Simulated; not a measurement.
**Which arrangement of a defect in antifluorite Mg2Si is lowest?**

Calculated with an electronic-structure code (density functional theory, PAW, plane waves); no spin–orbit coupling unless a column names it. Supercell Mg62ZrSi32, charge 0, a = 12.649 Å, b = 12.649 Å, c = 12.649 Å, α = 90.00°, β = 90.00°, γ = 90.00°, the single k point (¼, ¼, ¼) without its symmetry partners. All starts hold the same atoms, so total energies compare directly. Each was relaxed with PBEsol in a fixed cell; other functionals are single points on PBEsol atoms.

Starts (places in fractions of the cell):
- start 1: Zr started on a Mg site and a Mg vacancy, 5.48 Å apart on the ideal sites at (0.375, 0.625, 0.625; 0.125, 0.375, 0.375)
- start 2: Zr started on a Mg site and a Mg vacancy, 10.95 Å apart on the ideal sites at (0.375, 0.625, 0.625; 0.875, 0.125, 0.125)

Question: Which start is likely to end lowest, and by about how much?

Answer: PBEsol: start 1, by 0.11 eV over the next; HSE06: start 1, by 0.13 eV over the next.

```csv
start,PBEsol energy above the lowest (eV),HSE06 energy above the lowest (eV),"moment (μB; PBEsol, HSE06)",nearest atoms at the end (Å)
start 1,0.00,0.00,0 (no spin),"Si 2.64, Si 2.64, Si 2.64, Si 2.66"
start 2,0.11,0.13,0 (no spin),"Si 2.64, Si 2.65, Si 2.65, Si 2.65"
```

The functionals agree on the lowest. By HSE06 the Boltzmann weight of the second against the lowest is about 0.2 at 1000 K, before site counts and vibrations.

Nearest atoms count from the first placed atom, else from the first vacant site. Each end is a point of small forces, not tested as a minimum, and a lower structure may exist that no start reached.

Wall times with 95 atoms in the input: PBEsol relaxation (2 runs), 9.4 to 9.5 s each; HSE06 single point (2 runs), 72 to 74 s each. They ran on one NVIDIA H100 GPU, with 4 threads of AMD EPYC 7R13. Launch command: `dft run in.yaml --threads 4 --pin off --max-ram 42750MiB --runs-dir r --events-out ev --progress --plain --backend cuda --devices 0, --max-vram 37GiB`. Each time covers all that its run computed. The hosts were shared, and the program was a development build.
